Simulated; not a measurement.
Al$_{4}$C$_{3}$:
```cif
data_C3Al4
_chemical_formula_sum 'Al4 C3'
_space_group_name_H-M_alt 'P 1'
_space_group_IT_number 1
_cell_length_a 8.47563
_cell_length_b 8.47563
_cell_length_c 8.47563
_cell_angle_alpha 22.533
_cell_angle_beta 22.533
_cell_angle_gamma 22.533
loop_
_space_group_symop_operation_xyz
  'x, y, z'
loop_
_atom_site_label
_atom_site_type_symbol
_atom_site_fract_x
_atom_site_fract_y
_atom_site_fract_z
_atom_site_occupancy
Al1 Al 0.86997 0.86997 0.86997 1
Al2 Al 0.13003 0.13003 0.13003 1
Al3 Al 0.70646 0.70646 0.70646 1
Al4 Al 0.29354 0.29354 0.29354 1
C1 C 0.78332 0.78332 0.78332 1
C2 C 0.21668 0.21668 0.21668 1
C3 C 0.00000 0.00000 0.00000 1
```

Relaxed with LDA.

Q: Decompose the optical modes at the zone centre into irreducible representations, and say which are infrared and Raman allowed.

A: Point group -3m: Γ_opt = 3A1g + 3A2u + 3Eg + 3Eu. Infrared: A2u, Eu. Raman: A1g, Eg.

Q: Assign frequencies (DFPT, LDA in a plane-wave PAW code; without the LO–TO term).

A: Eu 171, Eg 256, Eg 290, A2u 334, A1g 355, Eu 437, A1g 494, A2u 567, A2u 730, Eg 737, Eu 744, A1g 877 cm⁻¹.

Space group R-3m. The workflow started from a Materials Project entry (that database holds measured and hypothetical structures alike); the Crystallography Open Database files this formula in space group No. 166, but the cells were not matched. Whether it is the stable phase at ambient conditions was not checked. Symmetry was held in the LDA relaxation; its stability against distortions is not shown here.

Potentials: the later of the program's two PAW sets.
